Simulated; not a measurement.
**TaS2 (CdI2 type), scan of one atom of the cell**

Relaxed TaS₂ (CdI2 type):

```
TaS2
1.0
    3.32882     0.00000     0.00000
   -1.66441     2.88285     0.00000
    0.00000     0.00000     5.78549
Ta S
1 2
Direct
  0.00000   0.00000   0.00000
  0.33333   0.66667   0.26700
  0.66667   0.33333   0.73300
```

In each cell atom 3 (S, nearest neighbour Ta at 2.466 Å; its periodic images, 3.3 Å or more away, move with it) moves by s·(1.000, 0.000, 0.000) (along Cartesian x), the rest being held.

Method: PBE-D3(BJ) (plane waves to 420 eV, PAW, scalar-relativistic). k mesh 13×13×7 (Γ-centred), Fermi-Dirac smearing 0.05 eV. E stands for the smeared free energy. Stress and pressure are positive under compression. With partly filled bands, energies and forces of such displacements shift with the k mesh and the smearing. F∥ is the force on the atom along that direction. F⊥ is the part of the force across the line. Spin-orbit coupling is left out, though Ta is heavy. TaS2 is run without spin polarisation. TaS2 was relaxed with its symmetry unable to fall. The zero of ΔE is the undisplaced structure.

```csv
s (Å),ΔE (meV/cell),P (GPa),|F⊥| (eV/Å),F∥ (eV/Å)
-0.490,792,6.8,2.696,3.213
-0.392,506,4.4,1.708,2.603
-0.294,283,2.5,0.955,1.946
-0.196,125,1.1,0.425,1.283
-0.098,31,0.3,0.109,0.635
0.000,0,0.0,0.005,0.000
0.098,31,0.3,0.109,-0.635
0.196,125,1.1,0.425,-1.283
0.294,283,2.5,0.955,-1.946
0.392,506,4.4,1.708,-2.603
0.490,792,6.8,2.696,-3.213
```

Derived quantities:

The energy at s = 0.490 Å is 792 meV/cell and the force along the line at s = -0.490 Å comes out as 3.21 eV/Å. The force constant k = d²E/ds² at s = 0 (finite differences) is 6.45 eV/Å². Symmetry of the curve: even: the same for both signs. Shape of the curve: a single well with its minimum at or next to zero displacement. Harmonic estimate at the end of the scan: ½ks² = 774 meV/cell against the computed 792 meV/cell, so the well is close to harmonic there.

(A displaced cell: forces are minus the slopes of the energy, force constants its curvatures, and phonons follow from these.)
